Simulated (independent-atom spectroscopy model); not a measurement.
Simulated ion backscattering from a thin film (Rutherford cross sections with L'Ecuyer screening, mean atomic weights, no energy loss or resonances); ideal resolution, and atoms about as light as the ion give no peak. Conditions: 2 MeV ⁴He ions, scattering angle 120°.

Q: Which composition gives this spectrum?

```
energy (keV)  relative intensity
         927                 7.4
        1744                89.0
        1780                41.5
        1866               100.0
```

In this model the signal per atom, relative to the largest, is 0.0123 for the peak at 927, 0.297 for the peak at 1744, 0.415 for the peak at 1780, 1.00 for the peak at 1866.

A. Sr₂YbRh₃O₆
B. Sr₂Yb₂RhO₅
C. Sr₂YbRh₂O₇
D. Sr₃YbRhO₆

A: D. Assignments: 927 O, 1744 Sr, 1780 Rh, 1866 Yb. Intensity over signal per atom gives O 7.4/0.0123 ≈ 600, Sr 89.0/0.297 ≈ 300, Rh 41.5/0.415 ≈ 100, Yb 100.0/1.00 ≈ 100, in the ratio 6 : 3 : 1 : 1.
